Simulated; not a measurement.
A starting guess for Os:

```xyz
2
Lattice="2.7400 0.0000 0.0000 -1.3700 2.3729 0.0000 0.0000 0.0000 4.3265" Properties=species:S:1:pos:R:3 pbc="T T T"
Os     0.0000     1.5819     3.2448
Os     1.3700     0.7910     1.0816
```

What pressure does PBE in a plane-wave PAW code find here?

6.2 GPa.

Cell and atoms are relaxed under the start's symmetry. What changes?

The volume grows by 1.5 % and the energy changes by -4 meV/atom; space group P6_3/mmc. Structure at the end of this first relaxation, on a 14×14×8 k-mesh:
```xyz
2
Lattice="2.7554 0.0000 0.0000 -1.3777 2.3863 0.0000 0.0000 0.0000 4.3436" Properties=species:S:1:pos:R:3 pbc="T T T"
Os     0.0000     1.5908     3.2577
Os     1.3777     0.7954     1.0859
```

The cell was relaxed with PBE under the symmetry of its start. No spin polarisation was allowed. Scalar-relativistic: spin–orbit coupling is off unless named, which matters more the heavier the elements.

Potentials: the later of the program's two PAW sets.
